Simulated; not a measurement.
Relaxed ZrSe2 (CdI2 type):

```xyz
3
Lattice="3.7351 0.0000 0.0000 -1.8675 3.2347 0.0000 0.0000 0.0000 6.0315" Properties=species:S:1:pos:R:3 pbc="T T T"
Zr     0.0000     0.0000     0.0000
Se     0.0000     2.1565     1.5988
Se     1.8675     1.0782     4.4328
```

Scan: atom 3 (Se, nearest neighbour Zr at 2.684 Å; its periodic images, 3.7 Å or more away, move with it) is displaced along Cartesian z, direction (0.000, 0.000, 1.000) in Cartesian axes, by s. The other atoms stay.

Calculation: PBE-D3(BJ) (plane waves to 420 eV, PAW, scalar-relativistic). k mesh 12×12×6 (Γ-centred), Fermi-Dirac smearing 0.05 eV. Energies are smeared free energies. With partly filled bands, energies and forces of such displacements shift with the k mesh and the smearing. At this level the bands of ZrSe2 touch or barely overlap; measurements give the solid a gap. ZrSe2 is run without spin polarisation. ZrSe2 was relaxed with its symmetry unable to fall. The zero of ΔE is the undisplaced structure. The last digit holds for this mesh only.

```json
[
 {"s (Å)": "-0.810", "ΔE (meV/cell)": "2151.8"},
 {"s (Å)": "-0.648", "ΔE (meV/cell)": "1483.8"},
 {"s (Å)": "-0.486", "ΔE (meV/cell)": "895.8"},
 {"s (Å)": "-0.324", "ΔE (meV/cell)": "423.8"},
 {"s (Å)": "-0.162", "ΔE (meV/cell)": "111.5"},
 {"s (Å)": "0.000", "ΔE (meV/cell)": "0.0"},
 {"s (Å)": "0.162", "ΔE (meV/cell)": "119.2"},
 {"s (Å)": "0.324", "ΔE (meV/cell)": "withheld"},
 {"s (Å)": "0.486", "ΔE (meV/cell)": "1117.2"},
 {"s (Å)": "0.648", "ΔE (meV/cell)": "1998.4"},
 {"s (Å)": "0.810", "ΔE (meV/cell)": "3099.9"}
]
```

**Question.** Fit a polynomial form (powers 2, 3, 4) to the given rows and predict ΔE at s = 0.324.

**Answer.** Least squares on the 10 given rows: ΔE = (4404)·s² + (905.4)·s³ + (-612.7)·s⁴, in meV/cell with s in Å; root-mean-square residual 6.59 meV/cell. At 0.324 the fit gives 486.4 meV/cell; the calculation gives 488.5 meV/cell, so the interpolation is off by -2.1 (-0.4 %). The quadratic term alone would give 462.3 meV/cell.

(A displaced cell: forces are minus the slopes of the energy, force constants its curvatures, and phonons follow from these.)
